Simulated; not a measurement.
VO2:
```
CELL_PARAMETERS angstrom
     -4.17161     4.17161     1.88242
      4.17161    -4.17161     1.88242
      4.17161     4.17161    -1.88242
ATOMIC_POSITIONS crystal
  V  0.70357 0.00000 0.70357
  V  0.29643 0.00000 0.29643
  V  0.00000 0.29643 0.29643
  V  0.00000 0.70357 0.70357
  O  0.84645 0.50000 0.34645
  O  0.15355 0.50000 0.65355
  O  0.50000 0.15355 0.65355
  O  0.50000 0.84645 0.34645
  O  0.15748 0.84252 0.00000
  O  0.84252 0.15748 0.00000
  O  0.84252 0.84252 0.68504
  O  0.15748 0.15748 0.31496
```
The run started spin-polarised and ended ferromagnetic.

Relaxed with PBEsol.

Q: Which orbitals make up the states near the Fermi level in PBEsol (plane waves, PAW)?

A: Within 0.5 eV of the Fermi level: V 3d 88 %, O 2p 10 %. Projections are on Löwdin-orthogonalised atomic valence shells; empty p or d shells of many metals are not among them.

Q: Tabulate the density of states.

A: States/eV per cell of 12 atoms, in 0.25 eV bins, energy from the Fermi level.

```csv
E (eV),total,O 2p,V 3d,O 2s
-7.85,0.45,0.32,0.11,0.00
-7.60,3.30,2.38,0.73,0.02
-7.35,5.04,3.67,1.07,0.03
-7.10,9.86,7.07,2.31,0.07
-6.85,9.91,6.95,2.55,0.07
-6.60,11.94,8.22,3.26,0.08
-6.35,11.77,8.09,3.29,0.06
-6.10,11.48,8.35,2.70,0.06
-5.85,11.48,8.85,2.21,0.06
-5.60,8.41,6.55,1.56,0.04
-5.35,8.32,6.42,1.67,0.04
-5.10,10.01,7.83,1.91,0.07
-4.85,8.11,6.28,1.62,0.06
-4.60,8.81,7.03,1.56,0.06
-4.35,9.77,7.85,1.71,0.05
-4.10,13.76,11.01,2.53,0.05
-3.85,9.50,7.98,1.34,0.04
-3.60,6.31,5.65,0.50,0.03
-3.35,9.21,8.35,0.64,0.05
-3.10,5.78,5.26,0.35,0.06
-2.85,10.18,9.47,0.51,0.05
-2.60,6.11,5.84,0.20,0.02
-2.35,2.22,2.14,0.06,0.00
-2.10,0.26,0.26,0.00,0.00
-1.85,0.00,0.00,0.00,0.00
-1.60,0.09,0.00,0.08,0.00
-1.35,0.21,0.02,0.20,0.00
-1.10,0.41,0.04,0.36,0.00
-0.85,0.87,0.07,0.79,0.00
-0.60,4.36,0.29,4.03,0.01
-0.35,3.78,0.38,3.33,0.02
-0.10,6.93,0.70,6.09,0.04
0.15,4.07,0.58,3.42,0.02
0.40,5.03,0.34,4.63,0.01
0.65,8.29,1.39,6.64,0.12
0.90,13.03,2.09,10.55,0.16
1.15,10.32,2.16,7.88,0.11
1.40,9.52,2.13,7.07,0.14
1.65,10.46,2.30,7.72,0.18
1.90,6.80,1.22,5.21,0.22
2.15,10.01,1.80,7.59,0.40
2.40,8.55,1.75,6.24,0.33
2.65,7.36,1.47,5.24,0.44
2.90,6.07,1.30,4.24,0.37
3.15,6.29,1.42,4.34,0.34
3.40,4.43,1.08,3.01,0.22
3.65,3.87,0.99,2.58,0.18
3.90,4.18,1.24,2.64,0.15
4.15,5.38,1.72,3.33,0.14
4.40,6.42,2.08,3.96,0.13
4.65,6.69,2.26,4.11,0.09
```

Space group I4/mmm. The workflow started from a Materials Project entry (that database holds measured and hypothetical structures alike); the Crystallography Open Database copy checked does not list it. COD files the formula under space group No. 10, 12, 14, 136, so this cell is another polymorph or a model. Its standing as an ambient phase is unchecked. The PBEsol relaxation kept the symmetry of its start; its stability against distortions is not shown here. Magnetic state: ferromagnetic, chosen from 3 collinear starts compared on coarse meshes (ties went to the first, and starts can fall back to one state), not a proven ground state. No Hubbard U is applied. The compound may be a true metal, but semilocal functionals without U, or a wrong spin order, can also close a gap.

Potentials: the earlier of the program's two PAW sets. The files were generated under PBE; for other functionals the program regenerates the frozen cores, and for LDA and PBEsol the local potential too.
